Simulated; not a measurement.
YOF:
```cif
data_F2O2Y2
_chemical_formula_sum 'Y2 O2 F2'
_space_group_name_H-M_alt 'P 1'
_space_group_IT_number 1
_cell_length_a 6.64073
_cell_length_b 6.64073
_cell_length_c 6.64073
_cell_angle_alpha 33.019
_cell_angle_beta 33.019
_cell_angle_gamma 33.019
loop_
_space_group_symop_operation_xyz
  'x, y, z'
loop_
_atom_site_label
_atom_site_type_symbol
_atom_site_fract_x
_atom_site_fract_y
_atom_site_fract_z
_atom_site_occupancy
Y1 Y 0.74126 0.74126 0.74126 1
Y2 Y 0.25874 0.25874 0.25874 1
O1 O 0.62153 0.62153 0.62153 1
O2 O 0.37847 0.37847 0.37847 1
F1 F 0.13015 0.13015 0.13015 1
F2 F 0.86985 0.86985 0.86985 1
```

This is the PBEsol-relaxed structure.

### Question
All from plane-wave PAW PBEsol, unless another level is named. Predict the Born charges (a third of the trace).

### Answer
Y +3.69, O -2.23, F -1.46 e.

### Question
Give the electronic dielectric constant ε∞ (DFPT).

### Answer
3.57 (xx = yy), 3.31 (zz).

Space group R-3m. The first step of the workflow began from a Materials Project structure, measured or hypothetical; the Crystallography Open Database files this formula in space group No. 166, but the cells were not matched. Whether it is the stable phase at ambient conditions was not checked. The PBEsol relaxation kept the symmetry of its start; whether a distortion lowers the energy is not shown. No spin polarisation was allowed. Spin–orbit coupling is left out wherever it is not named.

Potentials: the earlier of the program's two PAW sets. The files were generated under PBE; for other functionals the program regenerates the frozen cores, and for LDA and PBEsol the local potential too.
